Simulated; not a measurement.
SrCl2 (fluorite), relaxed and computed with several functionals (plane waves, PAW). Much of their spread follows the volume that each gives.

```tsv
functional	V (Å³/atom)	B₀ by P(V) fit (GPa)
PBE	29.09	33.6
LDA	26.21	?
r²SCAN	28.52	37.5
HSE06	28.68	35.4
```

Q: Fit a straight line to ln B₀ against ln V and predict the withheld value.

A: Least squares on the 3 shown rows: ln B₀ = -5.18 × ln V + (20.968), with a scatter of 1 %. For LDA this gives 57.4. The run itself gave 44.1. The three rows span only 28.52 to 29.09 Å³/atom, so small differences between functionals set the slope, and LDA at 26.21 lies far outside that range. The scatter of the fit says little about the error of such an extrapolation.

All cells were relaxed under the symmetry of their starts (and spin orders); stability against distortions was not tested throughout. Spin–orbit coupling is left out wherever it is not named.

Potentials: the later of the program's two PAW sets.

The program is a plane-wave DFT code.
